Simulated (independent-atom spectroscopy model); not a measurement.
## Electron backscattering and penetration of Sr₃BiN

Material: Sr₃BiN, density 5.624 g/cm³ (from a DFT-relaxed cell). Simulated by single-scattering Monte Carlo in a thick homogeneous target (6000 tracks per energy, so values carry statistical noise): Dirac partial-wave elastic cross sections of free atoms and continuous slowing down by the Joy-Luo formula, without straggling or secondary electrons. Tracks are followed down to 3 % of the beam energy or 100 eV, whichever is larger.

Beam tilt 0° from the normal.

```
beam (keV)  backscatter coefficient  mean exit energy / beam energy  depth holding 99 % of tracks (nm)  median deposition depth (nm)  radius holding 90 % of exits (nm)
         2                     0.37                            0.72                                 60                            17                                 25
         3                     0.39                            0.72                                100                            29                                 46
        15                     0.40                            0.74                               1100                           320                                580
```

Run: 0.80 s of CPU time on 1 thread of Intel(R) Xeon(R) Processor @ 2.60GHz (shared host), peak memory 0.87 GiB.
